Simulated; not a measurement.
GaN:
```
GaN
1.0
    3.18312     0.00000     0.00000
   -1.59156     2.75666     0.00000
    0.00000     0.00000     5.18369
Ga N
2 2
Direct
  0.66667   0.33333   0.00099
  0.33333   0.66667   0.50099
  0.66667   0.33333   0.62421
  0.33333   0.66667   0.12421
```

Relaxed with r²SCAN.

Task: Give charges and volumes of the independent atoms from Bader basins, r²SCAN in a plane-wave PAW code.

Result: 

```json
[
 {"atom": "Ga1", "Bader charge (e)": "+1.66", "Bader volume (Å³)": "9.2"},
 {"atom": "N3", "Bader charge (e)": "-1.66", "Bader volume (Å³)": "13.5"}
]
```

Space group P6_3mc (wurtzite). The cell was relaxed with r²SCAN under the symmetry of its start.

Potentials: the later of the program's two PAW sets.
